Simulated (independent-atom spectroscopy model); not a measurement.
# K₂LiAlH₆: microprobe k-ratios

Material: K₂LiAlH₆, density 1.633 g/cm³ (from a DFT-relaxed cell). Simulated microprobe data: single-scattering Monte Carlo (8000 tracks, Dirac elastic cross sections, Joy-Luo stopping), k-ratios against notional pure-element standards, absorption on the way out, no fluorescence or Coster-Kronig feeding. H to Be give no line.

Input settings:

```yaml
task: "epma"
elements: ["K", "Li", "Al", "H"]
counts: [2, 1, 1, 6]
density: 1.633   # g/cm^3
beam_energy: 10.0   # keV
take_off_angle: 40   # deg
```

Beam 10 keV at normal incidence, take-off angle 40°.

```tsv
line	mass share (%)	k-ratio	k / mass fraction	escaping fraction	mean depth (nm)
K Kα	66.2	0.582	0.88	0.97	420
Al Kα	22.8	0.195	0.85	0.88	500
```

Run: 0.37 s of CPU time on 1 thread of Intel(R) Xeon(R) Processor @ 2.60GHz (shared host), peak memory 0.87 GiB. The time includes the standards where they had not yet been cached.
